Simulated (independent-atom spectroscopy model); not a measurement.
X-ray reflectivity of SiO₂ / Al₂O₃

Model calculation of the specular X-ray reflectivity by Parratt recursion with Névot-Croce roughness and Henke factors; no beam divergence or background; θ is the grazing angle of incidence, not 2θ. Photon energy 10000 eV; layers from the top.

| layer | density (g/cm³) | thickness (nm) | roughness of its top (nm) |
| --- | --- | --- | --- |
| SiO₂ | 2.07 | 25.5 | 0.81 |
| Al₂O₃ | 3.95 | substrate | 0.74 |

| θ (°) | log₁₀ R |
| --- | --- |
| 0.08 | 0.00 |
| 0.11 | -0.01 |
| 0.14 | -0.01 |
| 0.17 | -0.02 |
| 0.2 | -0.12 |
| 0.23 | -0.10 |
| 0.26 | -1.70 |
| 0.29 | -1.72 |
| 0.32 | -1.56 |
| 0.35 | -1.97 |
| 0.38 | -3.46 |
| 0.41 | -2.69 |
| 0.44 | -2.36 |
| 0.47 | -2.59 |
| 0.5 | -3.50 |
| 0.53 | -3.73 |
| 0.56 | -3.03 |
| 0.59 | -3.05 |
| 0.62 | -3.56 |
| 0.65 | -6.54 |
| 0.68 | -3.75 |
| 0.71 | -3.51 |
| 0.74 | -3.75 |
| 0.77 | -4.69 |
| 0.8 | -4.74 |
| 0.83 | -4.06 |
| 0.86 | -4.06 |
| 0.89 | -4.52 |
| 0.92 | -7.15 |
| 0.95 | -4.77 |
| 0.98 | -4.48 |
| 1.01 | -4.66 |
| 1.04 | -5.45 |
| 1.07 | -5.90 |
| 1.1 | -5.04 |
| 1.13 | -4.97 |
| 1.16 | -5.34 |
| 1.19 | -6.81 |
| 1.22 | -5.84 |
| 1.25 | -5.43 |

The reflectivity stays below one half from 0.26° on. Away from its ends the grid shows 9 minima deeper than 0.02 in log₁₀ R, and log₁₀ R is -5.4 at 1.25°.
